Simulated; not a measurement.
YMg3: what symmetry allows forces and stress to be

```xyz
4
Lattice="3.3408 0.0000 0.0000 -1.6704 2.6872 -0.0400 0.0000 -0.1526 10.5152" Properties=species:S:1:pos:R:3 pbc="T T T"
Y     1.6704    0.8322    5.3265
Mg    1.6704    0.9268   -0.1415
Mg    0.0000    1.7644    2.6070
Mg    0.0000    1.6220    7.9008
```

Theory: DFT PBEsol, scalar-relativistic, plane waves, PAW.

Settings: cutoff 420 eV, Γ-centred mesh 14×14×4 on the computed 4-atom cell, Gaussian smearing of 0.10 eV; no spin polarisation.

This distorted cell has space group Cm, with 2 operations.

Question: Without a calculation: in which directions can each atom feel a force?

Answer: A force must be left unchanged by every operation that keeps its atom in place, so it lies in the space that those operations leave fixed. Atoms that the group maps onto each other feel forces of one size.
```tsv
atom	site symmetry	operations at the site	equivalent to atom	allowed force (Cartesian)
Y1	m	2	1	in the plane normal to (1.00, 0.00, 0.00)
Mg2	m	2	2	in the plane normal to (1.00, 0.00, 0.00)
Mg3	m	2	3	in the plane normal to (1.00, 0.00, 0.00)
Mg4	m	2	4	in the plane normal to (1.00, 0.00, 0.00)
```

That leaves 8 independent force components of 12, tied by 2 conditions that the forces sum to zero, so 6 remain. A relaxation in this cell that keeps the symmetry moves the atoms in these directions alone.

Question: And the stress tensor?

Answer: It must be invariant under the point group, which leaves 4 independent components: xz, xy vanish.

Question: Do the computed values obey this?

Answer: Yes. Forces (eV/Å):
```
Y1   0.000  0.142 -0.290
Mg2  0.000  0.050  0.418
Mg3  0.000 -0.126 -0.459
Mg4  0.000 -0.066  0.331
```

Stress (GPa, compression positive, xx yy zz yz xz xy): 1.71 3.41 3.61 0.65 0.00 0.00. The program imposes the same operations on density, forces and stress, so this confirms the analysis and is no independent test of the calculation.

Time and hardware: the PBEsol single point behind this (4 atoms in its input) took 39 s of wall time on one thread (processor not recorded). Launch command: `dft run input.yaml --threads 1 --pin off --max-ram 1331MiB --backend cpu --events-out ev --progress --plain --runs-dir out`. The program was a development build.
